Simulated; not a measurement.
Consider the following.

CeNi₂:
Space group Fd-3m, origin choice 1 (No. 227); a = b = c = 7.065 Å, α = β = γ = 90.00°

```
atom  site  symmetry       x       y       z
----  ----  --------  ------  ------  ------
Ce      8a      -43m  0.0000  0.0000  0.0000
Ni     16d      .-3m  0.6250  0.6250  0.6250
```
(The calculation used a cell of 6 atoms; values per cell refer to that cell.)

This is the PBEsol-relaxed structure.

Task: All from DFT-PBEsol with PAW potentials, unless another level is named. Estimate the formation energy from the elements (no fitted shifts).

Result: -0.37 eV/atom.

Task: What about the density of states at the Fermi level?

Result: 1.5 states/eV per atom (mean over ±0.08 eV).

The workflow started from an entry of the Crystallography Open Database (COD). Its standing as an ambient phase is unchecked. The PBEsol relaxation kept the symmetry of its start; its stability against distortions is not shown here. The workflow began spin-polarised and lost its moments. The 4f shell is in the valence. No Hubbard U is applied. The references are the lowest solids computed at this level, not always the standard phases. Scalar-relativistic: spin–orbit coupling is off unless named, which matters more the heavier the elements.

Potentials: the later of the program's two PAW sets.
